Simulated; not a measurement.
CrBrO in space group Pmmn (No. 59; Cr on 2a, Br on 2b, O on 2b), DFT-PBE with PAW potentials, all energies at zero smearing, with the estimated change up to a 700 eV cutoff added, with one set of potentials and settings (totals compare only within such a set). Cell of 6 atoms (2 Cr, 2 Br, 2 O): -13460.207 eV.

| element | reference phase | E (eV/atom) |
|---|---|---|
| Cr | Im-3m, 2 atoms in the cell, spin-polarised | -3377.7530 |
| Br | Cmce, 4 atoms in the cell | -2783.1821 |
| O | C2/m, 4 atoms in the cell, spin-polarised | -565.0000 |

Formation energy per atom, worked out: (-13460.207 − 2×(-3377.7530) − 2×(-2783.1821) − 2×(-565.0000))/6 = -1.389 eV/atom (-134 kJ per mol of atoms), at 0 K, without zero-point energy or fitted corrections.

The first step of the workflow began from a Materials Project structure, measured or hypothetical; the Crystallography Open Database files this formula in space group No. 59, but the cells were not matched. Whether it is the stable phase at ambient conditions was not checked. The cell was relaxed with PBE under the symmetry of its start; whether a distortion lowers the energy is not shown. Spin order of the final state: ferromagnetic, chosen from 5 collinear starts compared on coarse meshes (ties went to the first, and starts can fall back to one state), not a proven ground state. No Hubbard U is applied. A crystal of weakly bound layers computed without a dispersion correction: the cell and the soft elastic constants depend strongly on that. The references are the lowest solids computed at this level, not always the standard phases (solids in place of the gases).

Potentials: the later of the program's two PAW sets.
